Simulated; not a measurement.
SnS2 (CdI2 type)

```xyz
3
Lattice="3.6609 0.0000 0.0000 -1.8304 3.1704 0.0000 0.0000 0.0000 5.9642" Properties=species:S:1:pos:R:3 pbc="T T T"
Sn     0.0000     0.0000     0.0000
S      0.0000     2.1136     1.4645
S      1.8304     1.0568     4.4997
```

Two-dimensional scan of atom 1 (Sn, nearest neighbour S at 2.571 Å; its periodic images, 3.7 Å or more away, move with it): u runs along (1.000, 0.000, 0.000), v along (0.000, 1.000, 0.000) (Cartesian). Cell and other atoms are fixed.

Calculation: r2SCAN+rVV10 (plane waves to 500 eV, PAW, scalar-relativistic). k mesh 8×8×5 (Γ-centred), Fermi-Dirac smearing 0.05 eV. The energy includes the smearing's −TS. Fu and Fv are the components of the force on the atom. SnS2 was relaxed with its symmetry unable to fall. ΔE is measured from the undisplaced structure. Axes are in Å.

ΔE (meV/cell), with u across and v down:

| v \ u | -0.390 | -0.260 | -0.130 | 0.000 | 0.130 | 0.260 | 0.390 |
|---|---|---|---|---|---|---|---|
| -0.390 | 1153 | 804 | 608 | 546 | 608 | 804 | 1153 |
| -0.260 | 812 | 480 | 293 | 233 | 293 | 480 | 812 |
| -0.130 | 610 | 294 | 114 | 57 | 114 | 294 | 610 |
| 0.000 | 543 | 233 | 57 | 0 | 57 | 233 | 543 |
| 0.130 | 610 | 294 | 114 | 57 | 114 | 294 | 610 |
| 0.260 | 812 | 480 | 293 | 233 | 293 | 480 | 812 |
| 0.390 | 1153 | 804 | 608 | 546 | 608 | 804 | 1153 |

Fu (eV/Å), with u across and v down:

| v \ u | -0.390 | -0.260 | -0.130 | 0.000 | 0.130 | 0.260 | 0.390 |
|---|---|---|---|---|---|---|---|
| -0.390 | 3.34 | 2.06 | 0.98 | 0.00 | -0.98 | -2.06 | -3.34 |
| -0.260 | 3.16 | 1.97 | 0.94 | 0.00 | -0.94 | -1.97 | -3.16 |
| -0.130 | 3.01 | 1.88 | 0.90 | 0.00 | -0.90 | -1.88 | -3.01 |
| 0.000 | 2.95 | 1.85 | 0.88 | 0.00 | -0.88 | -1.85 | -2.95 |
| 0.130 | 3.01 | 1.88 | 0.90 | 0.00 | -0.90 | -1.88 | -3.01 |
| 0.260 | 3.16 | 1.97 | 0.94 | 0.00 | -0.94 | -1.97 | -3.16 |
| 0.390 | 3.34 | 2.06 | 0.98 | 0.00 | -0.98 | -2.06 | -3.34 |

Derived quantities:

| Item | Result |
|---|---|
| Principal force constants in the plane (five-point differences of the forces) | 6.7 eV/Å², isotropic |
| Centre of the map | a minimum |
| Lowest place on the grid | u = 0.000 Å, v = 0.000 Å (0 meV/cell) |
| Highest place on the grid, met at several equal points | u = -0.390 Å, v = -0.390 Å; u = 0.390 Å, v = -0.390 Å; u = -0.390 Å, v = 0.390 Å; u = 0.390 Å, v = 0.390 Å (1153 meV/cell) |

(For displaced atoms, the force is minus the slope of the energy, and its curvature is a force constant, which sets phonon frequencies.)
